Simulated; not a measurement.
Phonons of hypothetical Au (diamond) at Γ, L = (0.5, 0.0, 0.0), X = (0.5, 0.5, 0.0).

hypothetical Au (diamond)

```
Au
1.0
    0.00000     3.01252     3.01252
    3.01252     0.00000     3.01252
    3.01252     3.01252     0.00000
Au
2
Cartesian
  4.51877   4.51877   4.51877
  3.01252   3.01252   3.01252
```

Computed with PBEsol (plane waves to 420 eV, PAW, scalar-relativistic). DFPT wavenumbers on a 14×14×14 k mesh, in cm⁻¹ and rounded to 5; i marks imaginary ones, q is in fractions of the reciprocal vectors of the cell shown, and the three acoustic modes at Γ are left out. The program warned that its band solver left a few bands short of their tolerance. Au was placed on the diamond prototype; in this space group it isn't among the measured cells at hand, so it is a hypothetical phase, unless it forms under other conditions; the measured ambient cells at hand have space group No. 225. Au was relaxed with its symmetry unable to fall. Spin-orbit coupling is left out, though Au is heavy.

```tsv
q	wavenumbers (cm⁻¹)
Γ	130 (×3)
L = (0.5, 0.0, 0.0)	30i (×2), 60, 135, 145 (×2)
X = (0.5, 0.5, 0.0)	40i (×2), 105 (×2), 150 (×2)
```

The structure is unstable at this level: the lowest mode is 40i cm⁻¹ at X = (0.5, 0.5, 0.0).

Highest mode: 150 cm⁻¹ at X = (0.5, 0.5, 0.0).
